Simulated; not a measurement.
# La2ZrO3 and its competing phases

Computed with an electronic-structure code, DFT PBE, scalar-relativistic, plane waves, PAW. All cells share a 420 eV cutoff and Γ-centred k meshes spaced at most about 0.3 Å⁻¹ (about 0.25 or finer for metals, 2π included). No spin polarisation.

The zero of energy is the elements' standard structures at the same level (O₂ as a molecule); no fitted shifts are applied.

All energies are static (0 K, no zero-point motion).

The competitors are the elements and 10 reference phases of this chemical system (from databases or known types, among them La2O3, La2Zr2O7, LaO, LaO2, Zr2O, Zr3O, Zr4O, ZrO), relaxed at the same level; other known phases may be missing.

The candidate was reached from: Sn2Pd3Au type (P-3m1).

```
CELL_PARAMETERS angstrom
3.46787 0.00000 0.00000
-1.73394 3.00327 0.00000
0.00000 0.00000 8.77153
ATOMIC_POSITIONS crystal
La 0.33333 0.66667 0.17881
La 0.66667 0.33333 0.82119
Zr 0.00000 0.00000 0.50000
O 0.33333 0.66667 0.62514
O 0.66667 0.33333 0.37486
O 0.00000 0.00000 0.00000
```

Question: Into what would it decompose?

Answer: Its formation energy is -2.636 eV/atom. The lowest competing mixture at this composition is this:

```tsv
phase	space group	source	share of atoms	ΔE_f (eV/atom)
Zr	-	element	0.1667	-0.0009
La2O3	Ia-3 (No. 206)	COD	0.8333	-3.419
```

The lowest database cell of Zr (-0.0009) lies slightly below the reference, hence the non-zero entry.

The mixture lies at -2.849 eV/atom, and the candidate lies 0.21 eV/atom above it. The candidate matches no cell in the subsets of the Crystallography Open Database and the Materials Project at hand. The margin is far too high for a likely synthesis.
